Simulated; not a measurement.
Values for one crystal, relaxed and computed with DFT-PBEsol with PAW potentials; other levels are named.

```yaml
volume_per_atom: 12.32 Å³
band_gap: 1.32 eV (indirect)
electron_effective_mass: 0.17, 0.17, 0.33 mₑ (principal values)
valence_band_maximum: off the standard path, at k = (0.115, 0.372, 0.372)
Electron effective mass with spin–orbit coupling: 0.17, 0.17, 0.33 mₑ (principal values)
smallest_direct_gap_on_the_standard_path: 1.53 eV
Pressure derivative B′: 4.4
```

**Question.** Which compound is it?
(A) FeBiO3, Amm2 (Bi on 2b, Fe on 2a, O on 2b, O on 4d)
(B) InP, P6_3mc (In on 2b, P on 2b, In on 2a, P on 2a)
(C) BeSnN2, R-3m (Sn on 3b, Be on 3a, N on 6c)
(D) MgS, rock salt

**Answer.** C, BeSnN2, R-3m (Sn on 3b, Be on 3a, N on 6c)

The start of the workflow was typed in or built on a structure type; neither database checked (COD, Materials Project) lists it. Its standing as an ambient phase is unchecked. The PBEsol relaxation kept the symmetry of its start; of distortions, only those at the zone centre were tested. Spin–orbit coupling is left out wherever it is not named.

Potentials: the earlier of the program's two PAW sets. The files were generated under PBE; for other functionals the program regenerates the frozen cores, and for LDA and PBEsol the local potential too.
